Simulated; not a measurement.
## CmCrSi in the BaPtSb-type structure

Method: PBEsol, scalar-relativistic; collinear spin; PAW, 420 eV, 8×8×8 k-mesh, Gaussian smearing of 0.05 eV. The datasets are the program's generated set soft_2.

```
Cm Cr Si
1.0
     4.23202    0.00000    0.00000
    -2.11601    3.66504    0.00000
     0.00000    0.00000    3.67411
Cm Cr Si
1 1 1
Direct
  0.00000 0.00000 0.00000
  0.66667 0.33333 0.50000
  0.33333 0.66667 0.50000
```

The start was a prototype's sites filled with these elements, not a measured cell.

Magnetic state: ferrimagnetic, site spin moments Cm 6.57; Cr -2.68 μB.

Task: Which orbitals carry the states at the Fermi level, and how many states are there?

Result: Within 0.1 eV of it: Cr 3d 38 %, Cm 6d 22 %, Si 3p 21 % (shares among the projected shells). The density of states at the Fermi level is about 2.4 states/eV per cell, averaged over 0.3 eV.

Density of states (tetrahedra, averaged over 0.3 eV; states/eV per cell of 3 atoms; energy in eV from the Fermi level; projections on Löwdin-orthogonalised atomic orbitals, summed over sites):

```tsv
E	total	Cm 5f up	Cm 5f down	Cr 3d down	Cr 3d up	Si 3p	Cm 6d up	Cm 6d down
-7.60	1.7	0.0	0.0	0.1	0.1	0.0	0.2	0.1
-7.30	2.9	0.0	0.0	0.2	0.1	0.0	0.3	0.4
-7.00	0.0	0.0	0.0	0.0	0.0	0.0	0.0	0.0
-6.70	0.0	0.0	0.0	0.0	0.0	0.0	0.0	0.0
-6.40	0.0	0.0	0.0	0.0	0.0	0.0	0.0	0.0
-6.10	0.0	0.0	0.0	0.0	0.0	0.0	0.0	0.0
-5.80	0.0	0.0	0.0	0.0	0.0	0.0	0.0	0.0
-5.50	0.0	0.0	0.0	0.0	0.0	0.0	0.0	0.0
-5.20	0.0	0.0	0.0	0.0	0.0	0.0	0.0	0.0
-4.90	0.0	0.0	0.0	0.0	0.0	0.0	0.0	0.0
-4.60	0.3	0.0	0.0	0.0	0.0	0.1	0.0	0.0
-4.30	1.1	0.0	0.0	0.1	0.0	0.4	0.1	0.1
-4.00	1.6	0.0	0.0	0.2	0.1	0.6	0.1	0.2
-3.70	2.6	0.1	0.0	0.3	0.1	1.0	0.3	0.2
-3.40	0.9	0.1	0.0	0.1	0.1	0.3	0.1	0.1
-3.10	2.1	0.3	0.0	0.5	0.1	0.7	0.1	0.2
-2.80	4.5	1.8	0.0	0.6	0.2	1.1	0.2	0.2
-2.50	11.9	9.7	0.0	0.7	0.2	0.7	0.2	0.2
-2.20	11.5	8.7	0.0	1.3	0.2	0.6	0.3	0.3
-1.90	3.3	1.0	0.0	0.9	0.2	0.5	0.3	0.1
-1.60	5.6	0.6	0.1	2.7	0.4	0.7	0.6	0.3
-1.30	4.6	0.2	0.1	2.6	0.2	0.5	0.3	0.3
-1.00	2.0	0.1	0.1	0.9	0.2	0.3	0.1	0.2
-0.70	2.4	0.1	0.1	0.8	0.3	0.4	0.3	0.2
-0.40	3.3	0.1	0.2	0.9	0.5	0.4	0.7	0.2
-0.10	2.6	0.0	0.3	0.7	0.3	0.5	0.3	0.2
0.20	1.8	0.0	0.4	0.4	0.2	0.4	0.1	0.3
0.50	3.6	0.1	0.5	0.2	1.5	0.4	0.4	0.3
0.80	4.3	0.1	1.0	0.1	1.9	0.2	0.3	0.3
1.10	4.4	0.0	2.1	0.1	1.3	0.1	0.3	0.2
1.40	14.1	0.0	11.6	0.5	1.0	0.2	0.4	0.3
1.70	7.7	0.0	4.5	0.4	1.3	0.4	0.4	0.5
2.00	4.1	0.0	0.9	0.2	1.4	0.4	0.4	0.5
2.30	2.5	0.0	0.3	0.1	0.9	0.2	0.4	0.3
2.60	2.0	0.0	0.2	0.1	0.6	0.2	0.4	0.3
2.90	1.3	0.0	0.1	0.1	0.4	0.1	0.3	0.2
3.20	0.3	0.0	0.0	0.0	0.1	0.0	0.1	0.1
3.50	0.4	0.0	0.0	0.0	0.1	0.0	0.1	0.1
3.80	1.1	0.0	0.0	0.1	0.1	0.1	0.3	0.3
4.10	2.6	0.0	0.0	0.1	0.5	0.2	1.1	0.4
4.40	3.0	0.0	0.0	0.1	0.4	0.3	1.2	0.5
4.70	2.4	0.0	0.1	0.1	0.2	0.3	0.5	0.7
5.00	2.6	0.0	0.1	0.1	0.2	0.3	0.4	0.9
5.30	2.4	0.0	0.0	0.0	0.2	0.3	0.4	0.6
5.60	2.4	0.0	0.0	0.0	0.2	0.3	0.4	0.5
5.90	2.4	0.0	0.0	0.0	0.2	0.3	0.5	0.5
```

Without a U the 5f levels of Cm lie too near the Fermi level, so their share of the states there, and what hangs on it, is overstated. For elements this heavy, spin–orbit coupling would shift levels and gaps; it isn't included here. The run wasn't fully tested for a lower electronic state. Site moments are of spin, integrated over atomic spheres. The antiparallel order was set by the start and isn't a prediction.

A run of the calculation behind this (3 atoms in its input, 2 SCF iterations) took 32 s (wall time) on 4 threads (processor not recorded). Launch command: `dft run input.yaml --threads 4 --pin off --max-ram 4096MiB --backend cpu --events-out ev --progress --plain --runs-dir out`. The program was a development build.
